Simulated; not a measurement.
YbSi$_{2}$ in space group P6/mmm (No. 191; Yb on 1a, Si on 2d) under volume change, r²SCAN in a plane-wave PAW code, shape and atoms relaxed at each volume.

| V (Å³/atom) | E − E(relaxed) (meV/atom) | P (GPa) |
|---|---|---|
| 16.599 | 41.6 | 8.87 |
| 17.147 | 17.3 | 5.42 |
| 17.694 | 4.0 | 2.45 |
| 18.241 | 0.0 | -0.01 |
| 18.788 | 3.5 | -1.96 |
| 19.336 | 13.0 | -3.62 |
| 19.883 | 27.9 | -5.02 |

### Question
What does a third-order Birch–Murnaghan fit give for V₀, B₀ and B′?

### Answer
V₀ = 18.25 Å³/atom, B₀ = 73.2 GPa, B′ = 5.2.

The workflow started from an entry of the Crystallography Open Database (COD). Its standing as an ambient phase is unchecked. The r²SCAN relaxation kept the symmetry of its start; whether a distortion lowers the energy is not shown. The workflow began spin-polarised and lost its moments. The 4f shell is in the valence. No Hubbard U is applied. Scalar-relativistic: spin–orbit coupling is off unless named, which matters more the heavier the elements.

Potentials: the later of the program's two PAW sets.
